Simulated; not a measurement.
ZnGeP$_{2}$ (chalcopyrite)

```xyz
8
Lattice="-2.7121 2.7121 5.3548 2.7121 -2.7121 5.3548 2.7121 2.7121 -5.3548" Properties=species:S:1:pos:R:3 pbc="T T T"
Zn     0.0000     2.7121     2.6774
Zn     0.0000     0.0000     0.0000
Ge     2.7121     0.0000     2.6774
Ge     0.0000     0.0000     5.3548
P      1.3560     1.3649    -1.3387
P      1.3560     1.3472     4.0161
P      4.0593     1.3560     1.3387
P     -1.3472     1.3560     6.6935
```

The slice is a (100) plane (indices of the conventional cell) through the point (0.875, 0.377, 0.002) (fractional), spanned by u = [101] and v = [110] in vectors of this cell: u (5.42 Å) and v (10.71 Å, at 90° to u). It covers one period; positions are fractions (u, v).

Computed with PBEsol (plane waves to 420 eV, PAW, scalar-relativistic). k mesh 9×9×9. These are valence fields of a PAW run, semicore shells included where kept as valence: close to a nucleus they are smooth pseudo fields. Relaxed ZnGeP2 has the space group of a phase filed in the COD or a table of measured cells, and wasn't matched to it further. The PAW data are the program's earlier set. ZnGeP2 was relaxed with its symmetry unable to fall.

### Question
Sketch the electron localisation function (ELF) on this plane as a map.

### Answer
```
v \ u  0.00  0.12  0.25  0.38  0.50  0.62  0.75  0.88
-----  ----  ----  ----  ----  ----  ----  ----  ----
0.94   0.69  0.88  0.46  0.10  0.06  0.10  0.37  0.75
0.84   0.22  0.20  0.24  0.69  0.76  0.72  0.39  0.20
0.75   0.01  0.05  0.55  0.77     x  0.60  0.48  0.06
0.66   0.22  0.20  0.24  0.69  0.77  0.71  0.38  0.19
0.56   0.70  0.88  0.46  0.10  0.06  0.09  0.36  0.75
0.47      x  0.72  0.45  0.06  0.02  0.07  0.56  0.85
0.38   0.55  0.38  0.30  0.47  0.55  0.39  0.21  0.46
0.28   0.02  0.07  0.49  0.72     x  0.83  0.49  0.06
0.19   0.06  0.11  0.48  0.80  0.69  0.84  0.36  0.09
0.09   0.76  0.63  0.31  0.22  0.22  0.18  0.29  0.76
0.00      x  0.71  0.54  0.06  0.01  0.06  0.54  0.71
```

Values: electron localisation function (ELF). Points within 0.5 Å of a nucleus are blanked (x), as the pseudised field means little there.
